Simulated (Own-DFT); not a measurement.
# What random displacements cost in twinned zincblende GaAs, 48 atoms (As24Ga24)

All numbers below are calculated, not measured. They come from Own-DFT, an in-house plane-wave density functional program, since retired, whose code no person has reviewed. Each row is one single-point run on a periodic cell that was not relaxed, without spin or spin-orbit coupling.

Settings of every run: PBE; PseudoDojo norm-conserving scalar-relativistic files; cutoff 42 hartree; 4 x 4 x 2 k mesh centred on Gamma; Fermi-Dirac smearing of 0.1 eV.

Known limits: forces on such cells moved up to 12 meV/angstrom on a denser k mesh; stress not checked against mesh or cutoff.

Cell vectors in Å: (5.653, -5.653, 0.000); (0.000, 5.653, -5.653); (11.307, 11.307, 11.307). In each run every atom was moved at random and independently from its ideal site; u is the rms move along one axis. E is the free energy for each atom above the fitted value at u = 0, and F the rms of the force components.

| run | u (Å) | E (meV/atom) | F (eV/Å) | largest force (eV/Å) | P (GPa) |
|---|---|---|---|---|---|
| 1 | 0.0293 | 12.6 | 0.373 | 1.43 | 3.57 |
| 2 | 0.0303 | 14.4 | 0.412 | 1.61 | 3.58 |
| 3 | 0.0304 | 13.9 | 0.393 | 1.26 | 3.59 |
| 4 | 0.0602 | ? | ? | ? | ? |
| 5 | 0.0610 | 54.4 | 0.765 | 2.22 | 4.12 |
| 6 | 0.0953 | 139.7 | 1.282 | 4.44 | 5.27 |
| 7 | 0.1031 | 147.6 | 1.298 | 4.17 | 5.24 |
| 8 | 0.1063 | 183.7 | 1.578 | 6.92 | 5.77 |

## Worked fit

For small independent moves the energy grows as E = (3/2) K u², with K the mean stiffness felt by one atom. The runs with u up to 0.11 Å give K = 10.1 ± 0.3 eV/Å², with residuals divided by u² + 0.0006 Å², since the noise grows with the moves. The scatter is 2.4 meV/atom at u = 0.05 Å. The forces follow F = G u with G = 13.3 eV/Å²; no force at u = 0 is resolved. G exceeds K because the moves of its neighbours add to the force on an atom, and stiffness differs between atoms. The pressure follows P = 3.40 + 196 u² GPa: at fixed volume, shortened bonds push harder than stretched ones pull.

## Withheld run

Question: what energy and rms force should run 4 give?

The fit gives 55 ± 4 meV/atom and about 0.80 eV/Å. The calculation gave 56.2 meV/atom and 0.796 eV/Å.
